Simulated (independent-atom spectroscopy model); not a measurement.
Model calculation of the refractive index n = 1 − δ + i β from Henke atomic scattering factors, independent atoms; the tables cover 30 eV to 30 keV.

The intended calculation: Zr₉VO₂₀, density 5.651 g/cm³, photon energy 17479.3 eV.

Question: This was typed. What does the program do?

```yaml
formula: Zr20VO9
density: 5.651   # g/cm3
photon_energy: 17479.3   # eV
```

Answer: It runs and returns δ = 3.173e-06, β = 4.643e-08. The atom counts were typed in reverse order, Zr₂₀VO₉ for Zr₉VO₂₀. The sound input gives δ = 3.325e-06 and β = 3.794e-08.
